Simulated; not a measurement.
## How far is this Al2O3 from the hull?

Level of theory: DFT PBE, scalar-relativistic, plane waves, PAW. Settings: cutoff 420 eV, Γ-centred meshes spaced at most about 0.3 Å⁻¹ (2π included), Gaussian smearing. No spin polarisation.

Formation energies are uncorrected and refer to the elements' standard structures at the same level (O₂ as a molecule).

All energies are static (0 K, no zero-point motion).

The competitors are the elements and 4 reference phases of this chemical system (from databases or known types: Al11O18, Al2O, Al2O3, AlO2), relaxed at the same level; some compounds that the Crystallography Open Database lists (AlO) aren't among them, so the margin is a lower bound.

The candidate was reached from: 4-, 6-connected net.

```cif
data_structure
_symmetry_space_group_name_H-M 'P 1'
_symmetry_Int_Tables_number 1
_cell_length_a 3.6207
_cell_length_b 3.6207
_cell_length_c 3.6207
_cell_angle_alpha 81.293
_cell_angle_beta 81.293
_cell_angle_gamma 81.293
_cell_volume 45.98
loop_
_atom_site_label
_atom_site_type_symbol
_atom_site_fract_x
_atom_site_fract_y
_atom_site_fract_z
_atom_site_occupancy
Al1 Al 0.29937 0.29937 0.29937 1
Al2 Al 0.70063 0.70063 0.70063 1
O1 O 0.19717 0.80283 0.50000 1
O2 O 0.50000 0.19717 0.80283 1
O3 O 0.80283 0.50000 0.19717 1
```

**Question.** Where does it stand against these competitors?

**Answer.** Not the lowest form: another structure of the same formula lies lower. Its formation energy is -2.569 eV/atom. The lowest competing phase at this composition is this:

| phase | space group | source | share of atoms | ΔE_f (eV/atom) |
| --- | --- | --- | --- | --- |
| Al2O3 | R-3c (No. 167) | Materials Project | 1.0000 | -2.978 |

The candidate lies 0.41 eV/atom above this phase. Its margin to the true hull is at least that. The candidate matches no cell in the subsets of the Crystallography Open Database and the Materials Project at hand. A phase this far over the hull is unlikely to be made.
